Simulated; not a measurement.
TbAs:
```
CELL_PARAMETERS angstrom
      0.00000     2.87520     2.87520
      2.87520     0.00000     2.87520
      2.87520     2.87520     0.00000
ATOMIC_POSITIONS crystal
  Tb 0.50000 0.50000 0.50000
  As 0.00000 0.00000 0.00000
```
Starting moments (μB, in the order of the atoms Tb As): 5.9 0.0.

Relaxed with PBEsol. Special points in fractions of this cell's reciprocal vectors: Γ (0.000, 0.000, 0.000); X (0.500, 0.000, 0.500); U (0.625, 0.250, 0.625); K (0.375, 0.375, 0.750); L (0.500, 0.500, 0.500); W (0.500, 0.250, 0.750).

**Question.** List the band energies nearest the Fermi level at these points for plane-wave PAW PBEsol.

**Answer.** In eV from the Fermi level; about four levels below and three above (degenerate sets whole), none deeper than 8.9 eV; points with the same levels are listed once.

| k | below | above |
|---|---|---|
| Γ ↑ | -4.29 -4.29 -4.29 -3.50 | 0.77 0.77 0.77 |
| X ↑ | -2.62 -0.67 -0.46 -0.46 | 3.28 4.21 4.90 4.90 |
| U ↑ | -3.44 -2.74 -2.51 -1.43 | 1.31 4.26 4.73 |
| L ↑ | -4.29 -3.46 -2.22 -2.22 | 3.96 3.96 4.02 |
| W ↑ | -3.44 -2.39 -2.31 -2.31 | 2.91 2.91 3.89 |
| Γ ↓ | -0.65 -0.65 -0.65 -0.18 | 0.55 0.55 0.55 |
| X ↓ | -0.91 -0.91 -0.37 -0.04 | 0.13 0.28 0.28 |
| U ↓ | -2.64 -2.28 -1.43 -0.04 | 0.08 0.12 0.19 |
| L ↓ | -4.39 -2.01 -2.01 -0.11 | 0.13 0.15 0.15 |
| W ↓ | -2.38 -2.11 -2.11 -0.04 | 0.10 0.10 0.17 |

Space group Fm-3m (rock salt). The workflow started from an entry of the Crystallography Open Database (COD). Its standing as an ambient phase is unchecked. The PBEsol relaxation kept the symmetry of its start; whether a distortion lowers the energy is not shown. Magnetic state: ferromagnetic, the only order run, not a proven ground state. The cell computed holds one magnetic atom, so no antiferromagnetic order was within reach. Caveat: open 4f shells can settle in a state that is not the lowest. No Hubbard U is applied. Scalar-relativistic: spin–orbit coupling is off unless named, which matters more the heavier the elements.

Potentials: the later of the program's two PAW sets.
